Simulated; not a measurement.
Input:

Input:
```yaml
crystal:
  lattice:
    - [-2.0523895017, 2.0523895017, 2.0523895017]
    - [2.0523895017, -2.0523895017, 2.0523895017]
    - [2.0523895017, 2.0523895017, -2.0523895017]
  atoms:
    - { symbol: Eu, position: [0.0, 0.0, 0.0], spin: 7.16 }
kpoints:
  mp_grid: { grid: [29, 29, 29] }
hamiltonian:
  xc: lda
  pseudopotentials: { kind: paw }
magnetization: { spin_polarized: true }
scf:
  occupations: { method: fermi_dirac, width: 0.1 }
elastic: { mode: relaxed_ion, stencil: two_point, amplitude: 0.005, f_tol: 0.0005 }
```

Output (shortened):

```
WARN where an SCF of this run starts from atoms to list the orders of its open shells, Eu (site 0, from 0) starts with 6.32 μB on its 4f shell and 0.68 μB on …
Pseudopotential: Eu, paw, valence charge 17
Functional definition: SPW92
a single point of the input's cell can leave the moments in the input for a lower state (scf.lower_state_search) …
Crystal: 1 atoms, lattice volume = 34.581 Å³
Basis set: ecut = 420 eV, 675 PW (Γ)
Bands: 17, of which v1, the nominal top of the filled ones, is band 9 counted from 1 (8 counted from 0)
Symmetry: 48 space group operations
Space group: Im-3m (ITA 229), of the structure as read, at distance tolerance 3.3e-5 Å
k-points: 680 of 24389
Starting moments: Σ|m| = 7.16 μB on 1 of 1 site
SCF 1 converged in 11 iterations: F = -8565.663407 eV  dr2 = 4.10e-9
a single point of the input's cell can leave the moments in the input for a lower state (scf.lower_state_search) …
Crystal: 1 atoms, lattice volume = 34.581 Å³
Stability of the state it starts from, as read at its close in the collinear treatment …
Starting moments: Σ|m| = 7.16 μB on 1 of 1 site; this step starts from the density that it was given
spin=Collinear: Kerker preconditioning applied to the charge; magnetization (m = ρ↑ − ρ↓) channel mixes plain (no charge-response kernel on spin).
SCF 2 converged in 9 iterations: F = -8565.663407 eV  dr2 = 3.55e-14
Crystal: 1 atoms, lattice volume = 34.408 Å³
Symmetry: 16 space group operations
k-points: 1800 of 24389
spin=Collinear: Kerker preconditioning applied to the charge; magnetization (m = ρ↑ − ρ↓) channel mixes plain (no charge-response kernel on spin).
SCF 3 converged in 12 iterations: F = -8565.663334 eV  dr2 = 2.77e-14
Crystal: 1 atoms, lattice volume = 34.754 Å³
spin=Collinear: Kerker preconditioning applied to the charge; magnetization (m = ρ↑ − ρ↓) channel mixes plain (no charge-response kernel on spin).
SCF 4 converged in 9 iterations: F = -8565.663369 eV  dr2 = 4.46e-14
Crystal: 1 atoms, lattice volume = 34.581 Å³
Symmetry: 8 space group operations
k-points: 3375 of 24389
spin=Collinear: Kerker preconditioning applied to the charge; magnetization (m = ρ↑ − ρ↓) channel mixes plain (no charge-response kernel on spin).
SCF 5 converged in 11 iterations: F = -8565.663352 eV  dr2 = 3.12e-14
Crystal: 1 atoms, lattice volume = 34.581 Å³
spin=Collinear: Kerker preconditioning applied to the charge; magnetization (m = ρ↑ − ρ↓) channel mixes plain (no charge-response kernel on spin).
SCF 6 converged in 8 iterations: F = -8565.663352 eV  dr2 = 6.83e-15
SCF converged after 9 iterations
Magnetization: 7.1635 μB (12.0817 up, 4.9183 down)
Absolute magnetization: 7.1635 μB (∫|ρ↑−ρ↓|, with the PAW one-centre terms)
Spin contamination: 0.0064 ħ² per cell (⟨S²⟩ above its minimum at these occupations)
Per-site moments (μB) at R_I (Å): [(6.9198532001081166, 1.4663726937194654)]
Free energy (F): -8565.663407 eV
Harris-Foulkes:  -8565.663407 eV  (|F-HF|=1.82e-12)
Internal energy: -8565.596389 eV  (E = F + TS)
E sigma→0 (E₀):  -8565.629898 eV
Entropy (-TS):   -0.067018 eV (-67.018 meV/atom)
Fermi energy:    11.147833 eV
--- Per-component energies (eV) ---
  E_band       = -11.085941
  E_kinetic    = 354.569700
  E_local      = -1963.902057  (includes V_loc(G=0)·N_el)
  E_nonlocal   = 474.809950
  E_hartree    = 775.299116
  E_xc         = -176.669211
  E_vxc        = -203.732546  (∫ρ·V_xc dr)
  E_paw        = -6186.079163  (= ΣΔE_a)
  E_vpaw       = -223.429211  (= ΣTr[D̂ρ^β])
  E_aug_tail   =  0.000000  (compensation charges beyond the density's cutoff)
  E_ewald      = -1844.759614
  E_core_change = 1.134888  (= ΣΔE_core)
  E_smearing   = -0.067018  (= −TS)
  E_closure    = 0.000000  (closes the sum)
  Σ components = -8565.663407   (vs F -8565.663407, Δ=0.00e0)
--- Forces (eV/Å), atoms counted from 1 ---
  atom   1  Eu     0.00000000     0.00000000     0.00000000
  max |Σ_I F_I| component: 0.0 eV/Å
--- Stress (GPa, compression-positive) ---
        0.014987       0.000000       0.000000
        0.000000       0.014987       0.000000
        0.000000       0.000000       0.014987
  P = ⅓ Tr σ = 0.0150 GPa (0.150 kbar)
--- Band table (eV; the first three rows and the last of 1360) ---
  k-point 0 ↑: bands = ["-30.3155", "-8.6703", "-8.6703", "-8.6703", "6.5920", "10.4628", "10.4628", "10.4628", "10.7217", "10.7217", "10.7217", "10.7862", "13.0370", "13.0370", "13.0370", "15.1995", "15.1995"]
  k-point 1 ↑: bands = ["-30.3145", "-8.6809", "-8.6735", "-8.6704", "6.6272", "10.4621", "10.4634", "10.4639", "10.7193", "10.7206", "10.7207", "10.7818", "13.0129", "13.0316", "13.0770", "15.1566", "15.2011"]
  k-point 2 ↑: bands = ["-30.3117", "-8.7121", "-8.6829", "-8.6706", "6.7313", "10.4602", "10.4652", "10.4673", "10.7121", "10.7163", "10.7177", "10.7706", "12.9432", "13.0109", "13.1955", "15.0459", "15.2066"]
  k-point 679 ↓: bands = ["-27.2337", "-7.0501", "-7.0477", "-7.0477", "10.3753", "10.3807", "14.8093", "14.8098", "14.8098", "14.8192", "15.2913", "15.2913", "15.2927", "18.3603", "18.3603", "18.7244", "18.7565"]
--- Elastic constants: 2 strain directions × 2 members + reference (group order 48) ---
  dense FFT box of the reference and of every strained cell: 24×24×24
  strains applied: 11, 23; error gains: componentwise 1.00 (the most a stress slope's error grows in a printed constant), spectral 1.73 (1 for all six strains …
  C = ∂σ_k/∂η_j (tension-positive GPa; Voigt order 11 22 33 23 13 12):
        20.270     18.529     18.529      0.000      0.000      0.000
        18.529     20.270     18.529      0.000      0.000      0.000
        18.529     18.529     20.270      0.000      0.000      0.000
         0.000      0.000      0.000     19.990      0.000      0.000
         0.000      0.000      0.000      0.000     19.990      0.000
         0.000      0.000      0.000      0.000      0.000     19.990
  reference stress σ⁰ (GPa):     -0.015     -0.015     -0.015      0.000      0.000      0.000
  moduli (Voigt/Reuss/Hill, GPa): K = 19.11/19.11/19.11   G = 12.34/2.04/7.19   E = 19.17   ν = 0.333
  mechanically stable: yes (min eigenvalue of sym C = 1.74 GPa)
  strain η (Voigt 11):  stress-route row diagonal C_11 = 20.27 GPa, energy-path curvature d²(F+E_count+ΔE)/dδ²/Ω₀ = 20.28 GPa
         δ    σ_11 (GPa)             F (eV)   n_scf  n_hpsi   n_pw
    -5.000e-3      -0.1183       -8565.6633345      12  1330304    686   relax 0 steps, max|allowed force component| 0.00e0 eV/Å
     5.000e-3       0.0844       -8565.6633691       9  1059415    694   relax 0 steps, max|allowed force component| 0.00e0 eV/Å
  strain η (Voigt 23):  stress-route row diagonal C_44 = 19.99 GPa, energy-path curvature d²(F+E_count+ΔE)/dδ²/Ω₀ = 20.00 GPa
         δ    σ_23 (GPa)             F (eV)   n_scf  n_hpsi   n_pw
    -5.000e-3      -0.1000       -8565.6633524      11  2915796    691   relax 0 steps, max|allowed force component| 0.00e0 eV/Å
     5.000e-3       0.0999       -8565.6633524       8  1991502    691   relax 0 steps, max|allowed force component| 0.00e0 eV/Å
```

Cost: very roughly 16 core-minutes on shared cores.

The LDA relaxation kept the symmetry of its start. The final state is ferromagnetic, chosen from 3 collinear starts compared on coarse meshes (ties went to the first, and starts can fall back to one state), not a proven ground state. Textbook magnetic order: helical. The volume lies over 15 % below that of the usual cell of this phase: another minimum, or an error of the functional. The 4f shell is in the valence, and the state reached may lie above the lowest one. No Hubbard U is applied. As this level gives no gap, shear constants depend on the k-mesh and smearing (Fermi–Dirac, 0.1 eV here). Spin–orbit coupling is left out wherever it is not named.

Potentials: the later of the program's two PAW sets.

The program is a plane-wave DFT code.
